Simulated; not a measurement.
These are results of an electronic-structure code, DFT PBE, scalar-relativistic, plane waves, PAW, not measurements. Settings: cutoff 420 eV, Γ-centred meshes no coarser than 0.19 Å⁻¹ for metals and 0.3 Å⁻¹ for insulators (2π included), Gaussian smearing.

All energies are static (0 K, no zero-point motion). Only the structures computed here compete, so a lower one can exist. For metals, differences of a few meV/atom aren't resolved. No dispersion correction is applied, so the spacing between layers, chains or molecules is poorly fixed, and with it the volume and density (Ga2N3 R-3m). Ga2N3, Ga2N3 ran without spin though their anion shells hold holes that may carry moments, so they can lie lower. No run is spin-polarised.

Task: Which of these relaxed structures of Ga₂N₃ is the lowest in energy?
A.

```
Ga N
1.0
     1.58383    0.91442    6.18458
    -1.58383    0.91442    6.18458
     0.00000   -1.82884    6.18458
Ga N
2 3
Direct
  0.40686 0.40686 0.40686
  0.59314 0.59314 0.59314
  0.00000 0.00000 0.00000
  0.22239 0.22239 0.22239
  0.77761 0.77761 0.77761
```

B.

```
Ga N
1.0
     3.21924    0.00000    0.00000
    -1.60962    2.78795    0.00000
     0.00000    0.00000    6.01257
Ga N
2 3
Direct
  0.33333 0.66667 0.23183
  0.66667 0.33333 0.76817
  0.00000 0.00000 0.00000
  0.33333 0.66667 0.66948
  0.66667 0.33333 0.33053
```

Result: B. The P-3m1 (No. 164) one; the other lies 11 meV/atom higher.

Wall time of the runs, where recorded: PBE relaxation (2 atoms), 25 s; PBE cell relaxation (3 runs, 4 to 5 atoms), 58 s to 4.2 min each. They ran on one thread of Intel Xeon Platinum 8488C (Sapphire Rapids), where recorded. The times give a sense of scale, and aren't a controlled comparison. Some hosts were shared with other jobs. The program was a development build.
